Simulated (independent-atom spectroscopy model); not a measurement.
**Ta₃Cr₃N: electron backscattering and penetration**

Material: Ta₃Cr₃N, density 12.575 g/cm³ (from a DFT-relaxed cell). Monte Carlo simulation with 6000 electron tracks, free-atom Dirac elastic cross sections and the Joy-Luo stopping power; no straggling, secondaries or channelling.

Beam tilt 70° from the normal.

```csv
beam (keV),backscatter coefficient,mean exit energy / beam energy,depth holding 99 % of tracks (nm),median deposition depth (nm),radius holding 90 % of exits (nm)
2,0.62,0.77,22,4.2,14
3,0.63,0.79,39,7.9,24
10,0.66,0.83,220,53,130
```

Run: 0.36 s of CPU time on 1 thread of Intel(R) Xeon(R) Processor @ 2.60GHz (shared host), peak memory 0.87 GiB.
